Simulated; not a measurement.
# Is this ZnO5 stable against decomposition?

Theory: DFT PBE, scalar-relativistic, plane waves, PAW. All cells share a 420 eV cutoff and Γ-centred k meshes spaced about 0.3 Å⁻¹ or finer (0.25 for metals, 2π included). Spin is collinear in cells that carry moments; the others ran without spin or lost their moments.

Energies over the elements count from the elements' standard structures at the same level (O₂ as a molecule), with no fitted energy shifts.

All energies are static (0 K, no zero-point motion). Weakly bound directions are ill-defined at this level, which has no dispersion term (ZnO5 P3m1). Another magnetic order may lie lower.

The competitors are the elements and 3 reference phases of this chemical system (from databases or known types: Zn5O12, ZnO, ZnO2), relaxed at the same level; other known phases may be missing.

The candidate was reached from: a cell proposed by chemical analogy.

```cif
data_structure
_symmetry_space_group_name_H-M 'P3m1'
_symmetry_Int_Tables_number 156
_cell_length_a 3.2996
_cell_length_b 3.2996
_cell_length_c 12.4384
_cell_angle_alpha 90.000
_cell_angle_beta 90.000
_cell_angle_gamma 120.000
_cell_volume 117.28
loop_
_atom_site_label
_atom_site_type_symbol
_atom_site_symmetry_multiplicity
_atom_site_Wyckoff_symbol
_atom_site_fract_x
_atom_site_fract_y
_atom_site_fract_z
_atom_site_occupancy
Zn1 Zn 1 a 0.00000 0.00000 0.01405 1
O1 O 1 b 0.33333 0.66667 0.01389 1
O2 O 1 a 0.00000 0.00000 0.61797 1
O3 O 1 a 0.00000 0.00000 0.71594 1
O4 O 1 c 0.66667 0.33333 0.28508 1
O5 O 1 c 0.66667 0.33333 0.38307 1
```

Task: Is it stable, and against what?

Result: Not stable. Its formation energy is -0.398 eV/atom. The lowest competing mixture at this composition is this:

```
 phase       space group   source  share of atoms  ΔE_f (eV/atom)
O₂ gas                 -  element          0.6667           0.000
   ZnO  P6_3mc (No. 186)      COD          0.3333          -1.424
```

The mixture lies at -0.475 eV/atom, and the candidate lies 77 meV/atom above it (76 meV/atom from unrounded values). The candidate matches no cell in the subsets of the Crystallography Open Database and the Materials Project at hand. At finite temperature the entropy of the gas favours decomposition further. It holds O–O pairs (shortest 1.22 Å, as in O₂). It carries opposed moments near 0.6 μB on the magnetic atoms, averaged by element; signs in the order of the file 0 0 + + − −.
